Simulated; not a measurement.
Input:

TiAs:
```cif
data_AsTi
_chemical_formula_sum 'Ti1 As1'
_space_group_name_H-M_alt 'Pm-3m'
_space_group_IT_number 221
_space_group_name_Hall '-P 4 2 3'
_cell_length_a 3.15230
_cell_length_b 3.15230
_cell_length_c 3.15230
_cell_angle_alpha 90.000
_cell_angle_beta 90.000
_cell_angle_gamma 90.000
loop_
_atom_site_label
_atom_site_type_symbol
_atom_site_symmetry_multiplicity
_atom_site_Wyckoff_symbol
_atom_site_fract_x
_atom_site_fract_y
_atom_site_fract_z
_atom_site_occupancy
Ti1 Ti 1 a 0.00000 0.00000 0.00000 1
As1 As 1 b 0.50000 0.50000 0.50000 1
```

This is the PBEsol-relaxed structure.

Question: All from plane-wave PAW PBEsol, unless another level is named. Give the bulk modulus (Birch–Murnaghan fit).

Answer: 1330 kbar.

Question: Give the highest zone-centre frequency.

Answer: 187 cm^-1.

Question: What about the elastic constants (relaxed ions, GPa)?

Answer: C11 = 155, C12 = 121, C44 = -3.5.

A made-up cell: these elements were put on the sites of a structure type; neither database checked (COD, Materials Project) lists it. COD files the formula under space group No. 194, so this cell is another polymorph or a model. Its standing as an ambient phase is unchecked. The PBEsol relaxation kept the symmetry of its start. At this level the phase is mechanically unstable. No spin polarisation was allowed. As this level gives no gap, shear constants depend on the k-mesh and smearing (Fermi–Dirac, 0.1 eV here). As this level gives no gap, phonon frequencies hold no LO–TO term and depend on the k-mesh and smearing (Fermi–Dirac, 0.1 eV here).

Potentials: the earlier of the program's two PAW sets. The files were generated under PBE; for other functionals the program regenerates the frozen cores, and for LDA and PBEsol the local potential too.
